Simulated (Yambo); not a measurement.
```xyz
4
Lattice="2.5022 0.0000 0.0000 -1.2511 2.1670 0.0000 0.0000 0.0000 6.7656" Properties=species:S:1:pos:R:3 pbc="T T T"
B      0.0000     0.0000     0.0000
B      0.0000     1.4447     3.3828
N      0.0000     1.4447     0.0000
N      1.2511     0.7223     3.3828
```

Response from Yambo on LDA (Quantum ESPRESSO, PseudoDojo norm-conserving, 84 Ry, without SOC) bands: 24×24×8 mesh, 28 bands, 4 Ry local-field block, 0.2 eV broadening.

Q: Give the static electronic dielectric constant without and with local fields along each axis.

A: 
| field along | ε(0), independent particles | ε(0), RPA with local fields | refractive index √ε |
|---|---|---|---|
| x | 4.87 | 4.66 | 2.16 |
| z | 2.96 | 2.51 | 1.58 |
Electronic (clamped-ion) response only. LDA gaps are usually too small, which raises these values. Convergence of the RPA response with its 24×24×8 mesh was not tested. x, y and z are Cartesian axes of the cell as given.

Geometry of the Materials Project entry, not relaxed at this level.

This is not the ordinary phase of the substance; no match was found in the copy of COD used, and its stability was not checked.

The distance between layers or molecules is the database entry's, not relaxed here. Functionals without dispersion can leave it too large, which widens gaps and weakens the response across layers: the numbers belong to this cell.
